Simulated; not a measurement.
Co2SiB2 (Cmmm), relaxed with r²SCAN (plane waves, PAW): a = 2.972 Å, b = 10.360 Å, c = 2.722 Å, α = 90.00°, β = 90.00°, γ = 90.00°.

* **ΔH_f (eV/atom)**: -0.07

Question: The same phase is relaxed and computed with PBE in the same code. What are the cell and these values now?

Answer: a = 3.006 Å, b = 10.463 Å, c = 2.734 Å, α = 90.00°, β = 90.00°, γ = 90.00°.

- ΔH_f (eV/atom): -0.16

Typed or built starts, not in the databases checked: Co2SiB2, Cmmm (Si on 2a, Co on 4j, B on 4i). Began spin-polarised and lost the moments: Co2SiB2, Cmmm (Si on 2a, Co on 4j, B on 4i) with r²SCAN; Co2SiB2, Cmmm (Si on 2a, Co on 4j, B on 4i) with PBE. All cells were relaxed under the symmetry of their starts (and spin orders); stability against distortions was not tested throughout.

Potentials: the earlier of the program's two PAW sets. The files were generated under PBE; for other functionals the program regenerates the frozen cores, and for LDA and PBEsol the local potential too.

The program is a plane-wave DFT code.

Formation energies count from the lowest solids of the elements computed at the same level, not from gases.
